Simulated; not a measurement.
This is a relaxation of cell and atoms with a PAW code on Zr3TiO8 on the sites of tetragonal HfO2 (relaxed group Pmm2); the level of theory is PBE. The start is a rough guess from atomic radii.

```yaml
crystal:
  lattice:
    - [3.56334856, 0.0, 0.0]
    - [0.0, 7.12669711, 0.0]
    - [0.0, 0.0, 5.17171694]
  atoms:
    - { symbol: Zr, position: [0.0, 0.0, 0.0] }
    - { symbol: Zr, position: [0.5, 0.25, 0.5] }
    - { symbol: O, position: [0.5, 0.0, 0.69822509] }
    - { symbol: O, position: [0.5, 0.0, 0.19822509] }
    - { symbol: O, position: [0.0, 0.25, 0.30177491] }
    - { symbol: O, position: [0.0, 0.25, 0.80177491] }
    - { symbol: Ti, position: [0.0, 0.5, 0.0] }
    - { symbol: Zr, position: [0.5, 0.75, 0.5] }
    - { symbol: O, position: [0.5, 0.5, 0.69822509] }
    - { symbol: O, position: [0.5, 0.5, 0.19822509] }
    - { symbol: O, position: [0.0, 0.75, 0.30177491] }
    - { symbol: O, position: [0.0, 0.75, 0.80177491] }
kpoints:
  mp_grid: { grid: [6, 4, 4] }
hamiltonian:
  xc: pbe
scf:
  occupations: { method: fermi_dirac, width: 0.02 }
relax:
  f_tol: 0.005
  cell: {}
```

Of the 14 recorded frames of the trajectory, 13 are shown, each with fractional positions and then forces in eV/Å along x, y and z. The last, and any step after a large change of cell, is solved on a basis re-selected at its cell; pressure is positive in compression.

Step 1: energy 0.0 meV/atom from step 1, largest force component 1.607 eV/Å, pressure +2.55 GPa; a = 3.563 Å, b = 7.127 Å, c = 5.172 Å, α = 90.00°, β = 90.00°, γ = 90.00°
```
Zr 0.0000 0.0000 0.0000     0.000   0.000   0.256
Zr 0.5000 0.2500 0.5000     0.000   0.262   0.002
O  0.5000 0.0000 0.6982     0.000   0.000   0.173
O  0.5000 0.0000 0.1982     0.000   0.000   0.164
O  0.0000 0.2500 0.3018     0.000   0.314  -0.382
O  0.0000 0.2500 0.8018     0.000   1.567   0.710
Ti 0.0000 0.5000 0.0000     0.000   0.000  -0.257
Zr 0.5000 0.7500 0.5000     0.000  -0.262   0.002
O  0.5000 0.5000 0.6982     0.000   0.000   0.609
O  0.5000 0.5000 0.1982     0.000   0.000  -1.607
O  0.0000 0.7500 0.3018     0.000  -0.314  -0.382
O  0.0000 0.7500 0.8018     0.000  -1.567   0.710
```

Step 2: energy -21.6 meV/atom from step 1, largest force component 0.868 eV/Å, pressure -1.96 GPa; a = 3.582 Å, b = 7.160 Å, c = 5.207 Å, α = 90.00°, β = 90.00°, γ = 90.00°
```
Zr 0.0000 0.0000 0.0027     0.000   0.000  -0.008
Zr 0.5000 0.2545 0.5000     0.000   0.059   0.011
O  0.5000 0.0000 0.6955     0.000   0.000   0.189
O  0.5000 0.0000 0.2019     0.000   0.000  -0.161
O  0.0000 0.2574 0.2991     0.000   0.000   0.325
O  0.0000 0.2572 0.8112     0.000   0.435   0.157
Ti 0.0000 0.5000 0.9973     0.000   0.000  -0.160
Zr 0.5000 0.7455 0.5000     0.000  -0.059   0.011
O  0.5000 0.5000 0.7071     0.000   0.000  -0.868
O  0.5000 0.5000 0.1750     0.000   0.000   0.023
O  0.0000 0.7426 0.2991     0.000   0.000   0.325
O  0.0000 0.7428 0.8112     0.000  -0.435   0.157
```

Step 3: energy -27.1 meV/atom from step 1, largest force component 0.652 eV/Å, pressure -0.72 GPa; a = 3.572 Å, b = 7.133 Å, c = 5.230 Å, α = 90.00°, β = 90.00°, γ = 90.00°
```
Zr 0.0000 0.0000 0.0022     0.000   0.000   0.056
Zr 0.5000 0.2531 0.4999     0.000   0.291  -0.033
O  0.5000 0.0000 0.6995     0.000   0.000   0.054
O  0.5000 0.0000 0.2006     0.000   0.000  -0.016
O  0.0000 0.2572 0.3015     0.000  -0.129   0.276
O  0.0000 0.2603 0.8137     0.000   0.055   0.141
Ti 0.0000 0.5000 0.9969     0.000   0.000  -0.086
Zr 0.5000 0.7469 0.4999     0.000  -0.291  -0.033
O  0.5000 0.5000 0.6986     0.000   0.000  -0.652
O  0.5000 0.5000 0.1721     0.000   0.000  -0.125
O  0.0000 0.7428 0.3015     0.000   0.129   0.276
O  0.0000 0.7397 0.8137     0.000  -0.055   0.141
```

Step 4: energy -32.3 meV/atom from step 1, largest force component 0.218 eV/Å, pressure +1.00 GPa; a = 3.569 Å, b = 7.116 Å, c = 5.259 Å, α = 90.00°, β = 90.00°, γ = 90.00°
```
Zr 0.0000 0.0000 0.0051     0.000   0.000   0.040
Zr 0.5000 0.2520 0.4992     0.000  -0.001  -0.016
O  0.5000 0.0000 0.7049     0.000   0.000  -0.072
O  0.5000 0.0000 0.2013     0.000   0.000   0.024
O  0.0000 0.2549 0.3084     0.000  -0.166   0.030
O  0.0000 0.2635 0.8199     0.000  -0.218   0.033
Ti 0.0000 0.5000 0.9937     0.000   0.000   0.159
Zr 0.5000 0.7480 0.4992     0.000   0.001  -0.016
O  0.5000 0.5000 0.6791     0.000   0.000  -0.101
O  0.5000 0.5000 0.1610     0.000   0.000  -0.145
O  0.0000 0.7451 0.3084     0.000   0.166   0.030
O  0.0000 0.7365 0.8199     0.000   0.218   0.033
```

**Question.** Estimate where the relaxation ends.

**Answer.** 
Step 5: energy -33.3 meV/atom from step 1, largest force component 0.138 eV/Å, pressure +0.07 GPa; a = 3.573 Å, b = 7.124 Å, c = 5.299 Å, α = 90.00°, β = 90.00°, γ = 90.00°
```
Zr 0.0000 0.0000 0.0067     0.000   0.000   0.049
Zr 0.5000 0.2505 0.4988     0.000  -0.079   0.077
O  0.5000 0.0000 0.7064     0.000   0.000  -0.138
O  0.5000 0.0000 0.2009     0.000   0.000   0.010
O  0.0000 0.2509 0.3116     0.000  -0.051  -0.015
O  0.0000 0.2633 0.8232     0.000  -0.061   0.027
Ti 0.0000 0.5000 0.9938     0.000   0.000   0.002
Zr 0.5000 0.7495 0.4988     0.000   0.079   0.077
O  0.5000 0.5000 0.6696     0.000   0.000   0.021
O  0.5000 0.5000 0.1554     0.000   0.000  -0.122
O  0.0000 0.7491 0.3116     0.000   0.051  -0.015
O  0.0000 0.7367 0.8232     0.000   0.061   0.027
```

Step 6: energy -33.5 meV/atom from step 1, largest force component 0.082 eV/Å, pressure 0.00 GPa; a = 3.573 Å, b = 7.131 Å, c = 5.301 Å, α = 90.00°, β = 90.00°, γ = 90.00°
```
Zr 0.0000 0.0000 0.0080     0.000   0.000   0.074
Zr 0.5000 0.2496 0.5004     0.000  -0.026  -0.059
O  0.5000 0.0000 0.7057     0.000   0.000  -0.007
O  0.5000 0.0000 0.2011     0.000   0.000  -0.001
O  0.0000 0.2497 0.3125     0.000  -0.033   0.006
O  0.0000 0.2626 0.8236     0.000  -0.035  -0.001
Ti 0.0000 0.5000 0.9918     0.000   0.000   0.081
Zr 0.5000 0.7504 0.5004     0.000   0.026  -0.059
O  0.5000 0.5000 0.6683     0.000   0.000   0.024
O  0.5000 0.5000 0.1522     0.000   0.000  -0.064
O  0.0000 0.7503 0.3125     0.000   0.033   0.006
O  0.0000 0.7374 0.8236     0.000   0.035  -0.001
```

Step 8: energy -33.6 meV/atom from step 1, largest force component 0.006 eV/Å, pressure +0.03 GPa; a = 3.567 Å, b = 7.148 Å, c = 5.301 Å, α = 90.00°, β = 90.00°, γ = 90.00°
```
Zr 0.0000 0.0000 0.0093     0.000   0.000   0.004
Zr 0.5000 0.2489 0.5010     0.000  -0.001   0.001
O  0.5000 0.0000 0.7066     0.000   0.000   0.001
O  0.5000 0.0000 0.2024     0.000   0.000   0.000
O  0.0000 0.2484 0.3128     0.000   0.004  -0.002
O  0.0000 0.2622 0.8237     0.000  -0.001   0.000
Ti 0.0000 0.5000 0.9905     0.000   0.000  -0.001
Zr 0.5000 0.7511 0.5010     0.000   0.001   0.001
O  0.5000 0.5000 0.6666     0.000   0.000  -0.006
O  0.5000 0.5000 0.1497     0.000   0.000   0.002
O  0.0000 0.7516 0.3128     0.000  -0.004  -0.002
O  0.0000 0.7378 0.8237     0.000   0.001   0.000
```

Step 9: energy -33.5 meV/atom from step 1, largest force component 0.003 eV/Å, pressure -0.01 GPa; a = 3.567 Å, b = 7.149 Å, c = 5.301 Å, α = 90.00°, β = 90.00°, γ = 90.00°
```
Zr 0.0000 0.0000 0.0094     0.000   0.000  -0.001
Zr 0.5000 0.2488 0.5010     0.000   0.003   0.001
O  0.5000 0.0000 0.7068     0.000   0.000   0.000
O  0.5000 0.0000 0.2026     0.000   0.000  -0.001
O  0.0000 0.2485 0.3127     0.000  -0.002   0.000
O  0.0000 0.2622 0.8237     0.000  -0.002   0.000
Ti 0.0000 0.5000 0.9904     0.000   0.000   0.000
Zr 0.5000 0.7512 0.5010     0.000  -0.003   0.001
O  0.5000 0.5000 0.6663     0.000   0.000  -0.001
O  0.5000 0.5000 0.1494     0.000   0.000   0.001
O  0.0000 0.7515 0.3127     0.000   0.002   0.000
O  0.0000 0.7378 0.8237     0.000   0.002   0.000
```

Step 10: energy -35.5 meV/atom from step 1, largest force component 0.004 eV/Å, pressure +0.28 GPa; a = 3.567 Å, b = 7.149 Å, c = 5.301 Å, α = 90.00°, β = 90.00°, γ = 90.00°
```
Zr 0.0000 0.0000 0.0094     0.000   0.000  -0.001
Zr 0.5000 0.2488 0.5010     0.000   0.004   0.001
O  0.5000 0.0000 0.7068     0.000   0.000  -0.002
O  0.5000 0.0000 0.2026     0.000   0.000  -0.003
O  0.0000 0.2485 0.3127     0.000  -0.002   0.002
O  0.0000 0.2622 0.8237     0.000  -0.003   0.000
Ti 0.0000 0.5000 0.9904     0.000   0.000   0.000
Zr 0.5000 0.7512 0.5010     0.000  -0.004   0.001
O  0.5000 0.5000 0.6663     0.000   0.000  -0.003
O  0.5000 0.5000 0.1494     0.000   0.000   0.002
O  0.0000 0.7515 0.3127     0.000   0.002   0.002
O  0.0000 0.7378 0.8237     0.000   0.003   0.000
```

Step 11: energy -35.4 meV/atom from step 1, largest force component 0.011 eV/Å, pressure 0.00 GPa; a = 3.566 Å, b = 7.152 Å, c = 5.312 Å, α = 90.00°, β = 90.00°, γ = 90.00°
```
Zr 0.0000 0.0000 0.0096     0.000   0.000   0.000
Zr 0.5000 0.2486 0.5012     0.000   0.001   0.003
O  0.5000 0.0000 0.7069     0.000   0.000  -0.010
O  0.5000 0.0000 0.2025     0.000   0.000  -0.009
O  0.0000 0.2481 0.3132     0.000   0.001   0.006
O  0.0000 0.2622 0.8241     0.000  -0.007   0.004
Ti 0.0000 0.5000 0.9901     0.000   0.000   0.003
Zr 0.5000 0.7514 0.5012     0.000  -0.001   0.003
O  0.5000 0.5000 0.6654     0.000   0.000  -0.011
O  0.5000 0.5000 0.1485     0.000   0.000   0.001
O  0.0000 0.7519 0.3132     0.000  -0.001   0.006
O  0.0000 0.7378 0.8241     0.000   0.007   0.004
```

Step 12: energy -35.4 meV/atom from step 1, largest force component 0.007 eV/Å, pressure -0.02 GPa; a = 3.567 Å, b = 7.152 Å, c = 5.313 Å, α = 90.00°, β = 90.00°, γ = 90.00°
```
Zr 0.0000 0.0000 0.0095     0.000   0.000   0.003
Zr 0.5000 0.2486 0.5012     0.000   0.000  -0.004
O  0.5000 0.0000 0.7066     0.000   0.000  -0.001
O  0.5000 0.0000 0.2023     0.000   0.000  -0.005
O  0.0000 0.2481 0.3134     0.000   0.001   0.002
O  0.0000 0.2622 0.8243     0.000   0.002   0.003
Ti 0.0000 0.5000 0.9902     0.000   0.000   0.005
Zr 0.5000 0.7514 0.5012     0.000   0.000  -0.004
O  0.5000 0.5000 0.6652     0.000   0.000   0.002
O  0.5000 0.5000 0.1485     0.000   0.000  -0.007
O  0.0000 0.7519 0.3134     0.000  -0.001   0.002
O  0.0000 0.7378 0.8243     0.000  -0.002   0.003
```

Step 13: energy -35.4 meV/atom from step 1, largest force component 0.001 eV/Å, pressure 0.00 GPa; a = 3.567 Å, b = 7.151 Å, c = 5.313 Å, α = 90.00°, β = 90.00°, γ = 90.00°
```
Zr 0.0000 0.0000 0.0095     0.000   0.000  -0.001
Zr 0.5000 0.2487 0.5011     0.000   0.000   0.001
O  0.5000 0.0000 0.7065     0.000   0.000   0.000
O  0.5000 0.0000 0.2021     0.000   0.000   0.000
O  0.0000 0.2482 0.3134     0.000   0.000   0.000
O  0.0000 0.2622 0.8244     0.000   0.000   0.000
Ti 0.0000 0.5000 0.9903     0.000   0.000   0.001
Zr 0.5000 0.7513 0.5011     0.000   0.000   0.001
O  0.5000 0.5000 0.6652     0.000   0.000   0.000
O  0.5000 0.5000 0.1485     0.000   0.000  -0.001
O  0.0000 0.7518 0.3134     0.000   0.000   0.000
O  0.0000 0.7378 0.8244     0.000   0.000   0.000
```

Step 14: energy -35.6 meV/atom from step 1, largest force component 0.001 eV/Å, pressure +0.01 GPa; a = 3.567 Å, b = 7.151 Å, c = 5.313 Å, α = 90.00°, β = 90.00°, γ = 90.00°
```
Zr 0.0000 0.0000 0.0095     0.000   0.000  -0.001
Zr 0.5000 0.2487 0.5011     0.000   0.000   0.001
O  0.5000 0.0000 0.7065     0.000   0.000   0.000
O  0.5000 0.0000 0.2021     0.000   0.000  -0.001
O  0.0000 0.2482 0.3134     0.000   0.000   0.000
O  0.0000 0.2622 0.8244     0.000  -0.001   0.000
Ti 0.0000 0.5000 0.9903     0.000   0.000   0.001
Zr 0.5000 0.7513 0.5011     0.000   0.000   0.001
O  0.5000 0.5000 0.6652     0.000   0.000   0.000
O  0.5000 0.5000 0.1485     0.000   0.000  -0.001
O  0.0000 0.7518 0.3134     0.000   0.000   0.000
O  0.0000 0.7378 0.8244     0.000   0.001   0.000
```

The walk took 12 steps and changed the volume by +3.2 %. The last SCF, on a fresh basis, lies 35.6 meV an atom below the first. Final cell: the symmetry is Pmm2 (No. 25, orthorhombic); a = 3.567 Å, b = 7.151 Å, c = 5.313 Å in the conventional setting, 11.29 Å³ an atom. Around Zr lie 8 O at 2.06–2.40 Å; around Zr lie 8 O at 2.00–2.60 Å; around O lie 4 Zr at 2.09–2.40 Å; around O lie 4 Zr at 2.06–2.38 Å; around O lie 3 Zr at 2.04–2.40 Å; around O lie 1 Ti at 1.92 Å and 3 Zr at 2.12–2.48 Å; around Ti lie 4 O at 1.92–1.97 Å; around O lie 2 Zr at 2.00 Å (further sites aren't listed).

**Question.** What wall time did it need on 1 × NVIDIA H100 80GB HBM3 with 2 threads of AMD EPYC 7R13 Processor (Zen 3) (shared host), load about 1.4 per core, and how much host memory at the peak?

**Answer.** About 56 s, with a peak of 1.2 GiB.

Spin-unpolarised throughout. Whether this structure exists isn't addressed.
